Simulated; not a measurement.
Simulated powder pattern, Cu Kα1, λ = 1.54056 Å (kinematic, ideal powder, no thermal factors, no anomalous dispersion; the 30 strongest lines at most, above 1 %, up to 2θ = 90°):

| 2θ (°) | d (Å) | I/Imax (%) |
|---|---|---|
| 38.57 | 2.332 | 100 |
| 44.84 | 2.020 | 48 |
| 65.28 | 1.428 | 31 |
| 78.46 | 1.218 | 36 |
| 82.68 | 1.166 | 10 |

The pattern belongs to a structure relaxed with PBE in a plane-wave PAW code.

**Question.** Which compound is it?
A. HfSiO4, I4_1/amd (Hf on 4a, Si on 4b, O on 16h)
B. FeBiO3, R3c (Fe on 6a, Bi on 6a, O on 18b)
C. Au, fcc (Cu type)
D. Al, fcc (Cu type)

**Answer.** D, Al, fcc (Cu type)

**Question.** Give the lattice parameters.

**Answer.** a = 4.040 Å.

Space group Fm-3m (fcc (Cu type)). The PBE relaxation kept the symmetry of its start.

Potentials: the earlier of the program's two PAW sets.
